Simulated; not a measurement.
A starting guess for P:

```yaml
crystal:
  lattice:
    - [1.65680, -5.23900, 0.00000]
    - [1.65680, 5.23900, 0.00000]
    - [0.00000, 0.00000, 4.37630]
  atoms:
    - { symbol: P, position: [0.39832, 0.60168, 0.58056] }
    - { symbol: P, position: [0.60168, 0.39832, 0.41944] }
    - { symbol: P, position: [0.89832, 0.10168, 0.91944] }
    - { symbol: P, position: [0.10168, 0.89832, 0.08056] }
```

What pressure and largest force component does plane-wave PAW PBE find here?

2.2 GPa and 0.10 eV/Å.

Cell and atoms are relaxed under the start's symmetry. What changes?

The volume grows by 12.2 % and the energy changes by -11 meV/atom; space group Cmce. Structure at the end of this first relaxation, on a coarse k-mesh:
```yaml
crystal:
  lattice:
    - [1.65547, -5.64126, 0.00000]
    - [1.65547, 5.64126, 0.00000]
    - [0.00000, 0.00000, 4.56513]
  atoms:
    - { symbol: P, position: [0.40601, 0.59399, 0.58656] }
    - { symbol: P, position: [0.59399, 0.40601, 0.41344] }
    - { symbol: P, position: [0.90601, 0.09399, 0.91344] }
    - { symbol: P, position: [0.09399, 0.90601, 0.08656] }
```

Symmetry was held in the PBE relaxation. A crystal of weakly bound layers computed without a dispersion correction: the cell and the soft elastic constants depend strongly on that.

Potentials: the later of the program's two PAW sets.
